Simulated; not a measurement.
According to plane-wave PAW PBEsol, GaN in the rock salt structure (Fm-3m) relaxes to a = 4.220 Å. Ga has 6 nearest neighbours from 2.11 Å (octahedral); N has 6 nearest neighbours from 2.11 Å (octahedral). Its formation energy from the elements is -0.15 eV/atom, with no fitted shifts.

The Kohn–Sham gap is 0.54 eV (indirect). The valence maximum lies on the K–Γ line, 53 % of the way from K and the conduction minimum at X (3 equivalent valleys). The screened hybrid HSE06 puts the gap at 1.88 eV. Gap from PBEsol with spin–orbit coupling: 0.54 eV. Electrons at the band edge weigh 0.18, 0.18, 0.47 mₑ (principal values). The hole mass is 0.28, 1.1, 4.3 mₑ (principal values).

The bulk modulus is 232 GPa. The relaxed-ion elastic constants in GPa are C11 = 359, C12 = 169, C44 = 216. The elastic constants imply a Debye temperature near 716 K. Perturbation theory gives ε∞ = 8.22. Letting the ions move raises it to ε0 = 55.4. Born charges are Ga +3.58, N -3.58 e. The phonon dispersion is stable (no imaginary branch). Without the LO–TO term the highest mode at Γ lies at 247 cm⁻¹.

This is a known high-pressure phase of the composition, computed here at zero pressure and temperature. The cell was relaxed with PBEsol under the symmetry of its start. The references are the lowest solids computed at this level, not always the standard phases (solids in place of the gases). Spin–orbit coupling is left out wherever it is not named.

Potentials: the later of the program's two PAW sets.
